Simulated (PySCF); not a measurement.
A molecule has these computed properties:

| Item | Value |
|---|---|
| orbital gap (PBE/def2-TZVPD, PySCF; gas phase, geometry r2SCAN-D4/def2-TZVP) | 6.18 eV |
| highest occupied level (PBE/def2-TZVPD, PySCF; gas phase, geometry r2SCAN-D4/def2-TZVP) | -6.73 eV |
| orbital gap (ωB97X/def2-TZVPD, PySCF; gas phase, geometry r2SCAN-D4/def2-TZVP) | 12.04 eV |
| mean static polarisability (PBE/def2-TZVPD, PySCF; gas phase, geometry r2SCAN-D4/def2-TZVP) | 44.8 bohr³ |
| highest occupied level (ωB97X/def2-TZVPD, PySCF; gas phase, geometry r2SCAN-D4/def2-TZVP) | -10.56 eV |
| mean static polarisability (ωB97X/def2-TZVPD, PySCF; gas phase, geometry r2SCAN-D4/def2-TZVP) | 41.9 bohr³ |
| dipole moment (ωB97X/def2-TZVPD, PySCF; gas phase, geometry r2SCAN-D4/def2-TZVP) | 0.00 D |
| dipole moment (PBE/def2-TZVPD, PySCF; gas phase, geometry r2SCAN-D4/def2-TZVP) | 0.00 D |

Task: To which candidate do these values belong?
A. BeO (SMILES [Be]=[O])
B. C2H6Be (SMILES [CH3][Be][CH3])
C. BeClF (SMILES [F][Be][Cl])
D. BeF (SMILES [Be][F], multiplicity 2)

Result: B, C2H6Be (SMILES [CH3][Be][CH3]). The others differ: BeF (SMILES [Be][F], multiplicity 2) has dipole moment 1.20 D (ωB97X/def2-TZVPD, PySCF; gas phase, geometry B3LYP-D3(BJ)/def2-TZVPD) and mean static polarisability 28.5 bohr³ (ωB97X/def2-TZVPD, PySCF; gas phase, geometry B3LYP-D3(BJ)/def2-TZVPD); BeO (SMILES [Be]=[O]) has dipole moment 6.83 D (ωB97X/def2-TZVPD, PySCF; gas phase, geometry B3LYP-D3(BJ)/def2-TZVPD) and dipole moment 5.98 D (PBE/def2-TZVPD, PySCF; gas phase, geometry B3LYP-D3(BJ)/def2-TZVPD); BeClF (SMILES [F][Be][Cl]) has dipole moment 0.22 D (PBE/def2-TZVPD, PySCF; gas phase, geometry PBE-D3(BJ)/def2-TZVP) and mean static polarisability 29.2 bohr³ (PBE/def2-TZVPD, PySCF; gas phase, geometry PBE-D3(BJ)/def2-TZVP).
